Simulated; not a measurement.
Notes on CsSb

```
Cs Sb
1.0
     0.00000    3.42827    3.42827
     3.42827    0.00000    3.42827
     3.42827    3.42827    0.00000
Cs Sb
1 1
Direct
  0.00000 0.00000 0.00000
  0.50000 0.50000 0.50000
```

The numbers come from plane-wave PAW DFT: PBEsol, no spin polarisation, 420 eV, 9×9×9 Γ-centred k points, fermi-dirac occupations (width 0.1 eV). Nothing was relaxed.

Question: What happens at the Fermi level?

Answer: It is a metal, with about 4.9 states/eV a cell as the mean within 0.25 eV of the Fermi level, mostly Sb p (89 %).

Question: What is the formation energy?

Answer: 0.64 eV an atom against the elements' usual phases (free molecules for gases, crystals otherwise, with no correction for O₂ or N₂), so at this geometry it isn't bound against them. Relaxing would lower it.

Question: Which element gives electrons and which takes them?

Answer: Bader charges in e: Cs +0.52, Sb -0.52. In the mean Cs gives up most and Sb takes most.

Question: Describe some of the short contacts.

Answer: Cs–Sb at 3.43 Å: least valence density 0.14 e/Å³ and ELF 0.20 there. Both are smooth PAW fields, read partly inside the augmentation spheres.

Origin: a known structure type with other elements, at an estimated volume, so it need not be a known compound. Caveats: many states at the Fermi level without spin polarisation, so a magnetic state may lie lower; the Fermi level lies in a narrow band between gaps, which spin or distortion may split.

The run behind this (2 atoms in its input) took 8.6 s (wall time) on one thread (processor not recorded). The program was a development build.
